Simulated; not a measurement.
Computed properties of AlN

AlN:
```
AlN
1.0
    0.00000     2.02226     2.02226
    2.02226     0.00000     2.02226
    2.02226     2.02226     0.00000
Al N
1 1
Cartesian
  0.00000   0.00000   0.00000
  2.02226   2.02226   2.02226
```

Space group Fm-3m (No. 225), rock salt; conventional cell a = b = c = 4.0445 Å, α = β = γ = 90.00°.

Method: plane-wave PAW PBEsol. The cell and atoms are relaxed at this level. Other levels are named where they apply.

Cell and energy:

- Volume per atom = 8.27 Å³
- Density = 4.11 g/cm³
- Formation energy from the elements (no fitted shifts) = -1.36 eV/atom

Electronic structure:

* **Band gap**: 4.55 eV (indirect)
* **Valence-band maximum**: at Γ
* **Conduction-band minimum**: at X (3 equivalent valleys)
* **Smallest direct gap on the standard path**: 5.64 eV
* **Electron effective mass**: 0.33, 0.33, 0.58 mₑ (principal values)
* **Hole effective mass, band 1 of 3 at the edge**: 0.91 along [100], 6.1 along [110], 2.1 along [111] (mₑ)
* **Hole effective mass, band 2 of 3 at the edge**: 0.91 along [100], 0.91 along [110], 2.1 along [111] (mₑ)
* **Hole effective mass, band 3 of 3 at the edge**: 0.33 along [100], 0.25 along [110], 0.23 along [111] (mₑ)
* **HSE06 gap on the PBEsol cell**: 6.03 eV

Mechanics:

Bulk modulus (Birch–Murnaghan fit): 262 GPa
Pressure derivative B′: 4.0
Elastic constants (relaxed ions, GPa): C11 = 453, C12 = 168, C44 = 312
Mechanical stability: stable (all eigenvalues of C positive)
Hill bulk and shear moduli: 263 and 228 GPa
Young's modulus: 530 GPa
Poisson's ratio: 0.16
Debye temperature from the elastic constants: 1200 K

Dielectric response:

Electronic dielectric constant ε∞ (DFPT): 5.17
Static dielectric constant ε0 (ions relaxed, cell fixed): 18.4
Born charges (a third of the trace): Al +2.97, N -2.97 e

Phonons:

- Highest zone-centre frequency (without LO–TO term): 463 cm⁻¹
- Zone-centre stability: no imaginary mode at Γ
- Dynamical stability on the path: stable (no imaginary branch)
- Zero-point energy: 90.5 meV/atom
- Vibrational entropy at 300 K: 10.5 J/(K·mol of atoms)

This is a known high-pressure phase of the composition, computed here at zero pressure and temperature. The cell was relaxed with PBEsol under the symmetry of its start. The volume moved by -16 % from the start of the relaxation. The references are the lowest solids computed at this level, not always the standard phases (solids in place of the gases).

Potentials: the earlier of the program's two PAW sets. The files were generated under PBE; for other functionals the program regenerates the frozen cores, and for LDA and PBEsol the local potential too.
